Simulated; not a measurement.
Hf₂Ge (space group I4/mcm)

```
CELL_PARAMETERS angstrom
     -3.30044     3.30044     2.64334
      3.30044    -3.30044     2.64334
      3.30044     3.30044    -2.64334
ATOMIC_POSITIONS crystal
  Hf 0.84469 0.65531 0.50000
  Hf 0.15531 0.34469 0.50000
  Hf 0.65531 0.15531 0.81061
  Hf 0.34469 0.84469 0.18939
  Ge 0.75000 0.75000 0.00000
  Ge 0.25000 0.25000 0.00000
```

The volume is varied about the relaxed value V₀ at fixed cell shape. The atoms relax within the cell's symmetry.

All values below come from r2SCAN (plane waves to 500 eV, PAW, scalar-relativistic). k mesh 11×11×11 (Γ-centred), Fermi-Dirac smearing 0.05 eV. E stands for the smeared free energy. Stress and pressure are positive under compression. With the shape held, the modulus is that of even scaling; a crystal free to change shape is softer. Hf2Ge is run without spin polarisation. Hf2Ge was relaxed with its symmetry unable to fall. Spin-orbit coupling is left out, though Hf is heavy. This structure of Hf2Ge comes from the Materials Project and wasn't matched to a measured cell, so whether it has been observed is unchecked. The zero of ΔE is the relaxed starting cell. The last digit holds for this mesh only.

```tsv
V (Å³/atom)	ΔE (meV/atom)
17.276	withheld
17.660	61.8
18.044	33.6
18.428	14.4
18.812	3.5
19.196	0.0
19.580	3.3
19.964	12.6
20.348	27.6
20.731	47.5
21.115	72.0
```

### Question
Fit a third-order Birch-Murnaghan form (E₀, V₀, B₀, B₀′ free) to the given rows and predict ΔE at V = 17.276.

### Answer
Least squares on the 10 given rows: ΔE = E₀ + (9V₀B₀/16)·y²·[2 + (B₀′ − 4)y], y = (V₀/V)^(2/3) − 1, with V₀ = 19.196 Å³/atom, B₀ = 140.6 GPa (160.2 GPa = 1 eV/Å³; the term in eV is multiplied by 1000), B₀′ = 3.90, E₀ = 0.01 meV/atom; root-mean-square residual 0.03 meV/atom. At 17.276 the fit gives 100.0 meV/atom; the calculation gives 100.0 meV/atom, the same to the digits shown. For the pressure the fit gives 18.2 GPa against the computed 18.2 GPa.

(Under strain, the slope of the energy per volume gives the stress and its curvature an elastic modulus.)
